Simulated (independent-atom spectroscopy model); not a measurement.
## X-ray reflectivity of NiO / PbS / Nb₂O₅ / Al₂O₃

Calculated: specular X-ray reflectivity by Parratt recursion with Névot-Croce roughness and Henke factors; no beam divergence or background; θ is the grazing angle of incidence, not 2θ. Photon energy 8047.8 eV; layers from the top.

| layer | density (g/cm³) | thickness (nm) | roughness of its top (nm) |
| --- | --- | --- | --- |
| NiO | 6.52 | 12.4 | 0.19 |
| PbS | 7.44 | 11 | 0.76 |
| Nb₂O₅ | 4.46 | 1.94 | 0.31 |
| Al₂O₃ | 3.95 | substrate | 0.65 |

(θ (°), log₁₀ R): (0.090, 0.00), (0.130, -0.01), (0.170, -0.01), (0.210, -0.01), (0.250, -0.02), (0.290, -0.03), (0.330, -0.07), (0.370, -0.36), (0.410, -1.40), (0.450, -1.15), (0.490, -1.57), (0.530, -1.86), (0.570, -1.65), (0.610, -1.81), (0.650, -2.36), (0.690, -2.53), (0.730, -2.26), (0.770, -2.34), (0.810, -2.71), (0.850, -2.84), (0.890, -2.64), (0.930, -2.65), (0.970, -2.96), (1.010, -3.36), (1.050, -3.15), (1.090, -2.99), (1.130, -3.12), (1.170, -3.44), (1.210, -3.51), (1.250, -3.31), (1.290, -3.31), (1.330, -3.57), (1.370, -3.90), (1.410, -3.72), (1.450, -3.54), (1.490, -3.62), (1.530, -3.92), (1.570, -4.06), (1.610, -3.85), (1.650, -3.78)

The reflectivity stays below one half from 0.37° on. Away from its ends the grid shows 8 minima deeper than 0.02 in log₁₀ R, and log₁₀ R is -3.8 at 1.65°.
